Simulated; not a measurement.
Data:

ZrSe2:
```
ZrSe2
1.0
    3.79746     0.00000     0.00000
   -1.89873     3.28870     0.00000
    0.00000     0.00000     6.26187
Zr Se
1 2
Cartesian
  0.00000   0.00000   0.00000
  0.00000   2.19247   1.56398
  1.89873   1.09623   4.69789
```

This is the r²SCAN+D4-relaxed structure.

**Question.** All from r²SCAN+D4 (plane waves, PAW), unless another level is named. Predict the Poisson's ratio.

**Answer.** 0.21.

**Question.** What about the highest zone-centre frequency (without LO–TO term)?

**Answer.** 251 cm⁻¹.

**Question.** Give the vibrational entropy at 300 K.

**Answer.** 36.9 J/(K·mol of atoms).

Space group P-3m1 (CdI2 type). Symmetry was held in the r²SCAN+D4 relaxation; phonons on a q-mesh show no instability. No spin polarisation was allowed.

Potentials: the later of the program's two PAW sets.
